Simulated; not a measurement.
ZnTe (zinc blende, space group No. 216) at seven volumes, LDA (plane waves, PAW), shape and atoms relaxed at each. One row is withheld.

| V (Å³/atom) | P (GPa) | gap on the k-mesh (eV) |
|---|---|---|
| 24.506 | 6.52 | 1.76 |
| 25.314 | 3.97 | 1.59 |
| 26.122 | 1.82 | 1.43 |
| 26.930 | 0.00 | 1.27 |
| 27.738 | ? | ? |
| 28.546 | -2.82 | 0.99 |
| 29.354 | -3.91 | 0.86 |

Task: Fit the shown pressures and predict the withheld one.

Result: P = (3/2)B₀(x^(7/2) − x^(5/2))[1 + (3/4)(B′ − 4)(x − 1)] with x = (V₀/V)^(2/3). Least squares on the six rows gives V₀ = 26.932 Å³/atom, B₀ = 55.4 GPa, B′ = 4.65. At V = 27.738, x = 0.9805 and P = -1.53 GPa. The run itself gave -1.53 GPa.

Task: Do the same for the gap.

Result: A parabola in y = ln(V/V₀) gives E_g = 1.27 + (-5.0)y + (2)y² eV; at y = 0.0295 that is 1.13 eV. The run gave 1.13 eV.

Space group F-43m (zinc blende). Symmetry was held in the LDA relaxation; of distortions, only those at the zone centre were tested. Spin–orbit coupling is left out wherever it is not named.

Potentials: the later of the program's two PAW sets.
